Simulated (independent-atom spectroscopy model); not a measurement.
Simulated ion backscattering from a thin film (Rutherford cross sections with L'Ecuyer screening, mean atomic weights, no energy loss or resonances); ideal resolution, and atoms about as light as the ion give no peak. Conditions: 2 MeV ⁴He ions, scattering angle 160°.

Problem. Which composition gives this spectrum?

```
energy (keV)  relative intensity
         742                 5.9
        1675               100.0
        1833                89.3
```

In this model the signal per atom, relative to the largest, is 0.0111 for the peak at 742, 0.280 for the peak at 1675, 1.00 for the peak at 1833.

A. Sr₂Hf₇O₁₆
B. Sr₄HfO₆
C. Sr₂HfO₄
D. Sr₃Hf₂O₇

Solution. B. Assignments: 742 O, 1675 Sr, 1833 Hf. Intensity over signal per atom gives O 5.9/0.0111 ≈ 540, Sr 100.0/0.280 ≈ 360, Hf 89.3/1.00 ≈ 89, in the ratio 6 : 4 : 1.
